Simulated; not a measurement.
Polymorphs of ZnS, each relaxed with DFT-LDA with PAW potentials:

A: zinc blende (F-43m)
a = b = c = 5.2968 Å, α = β = γ = 90.00°

```json
[
 {"atom": "Zn", "site": "4a", "symmetry": "-43m", "x": "0.0000", "y": "0.0000", "z": "0.0000"},
 {"atom": "S", "site": "4c", "symmetry": "-43m", "x": "0.2500", "y": "0.2500", "z": "0.2500"}
]
```

B: rock salt (Fm-3m)
a = b = c = 4.966 Å, α = β = γ = 90.00°

| atom | site | symmetry | x | y | z |
|---|---|---|---|---|---|
| Zn | 4a | m-3m | 0.0000 | 0.0000 | 0.0000 |
| S | 4b | m-3m | 0.5000 | 0.5000 | 0.5000 |

### Question
Order them by energy per atom at 0 K (lowest first) at the level LDA.

### Answer
A (+0 meV/atom), B (+275 meV/atom)

### Question
Give each one's gap.

### Answer
A 2.12 eV; B no gap.

Not the usual ambient phase: B. All cells were relaxed under the symmetry of their starts (and spin orders); stability against distortions was not tested throughout.

Energies hold the estimated change up to a 700 eV cutoff; steps of a few meV lie near the error of the meshes.

Potentials: the earlier of the program's two PAW sets. The files were generated under PBE; for other functionals the program regenerates the frozen cores, and for LDA and PBEsol the local potential too.
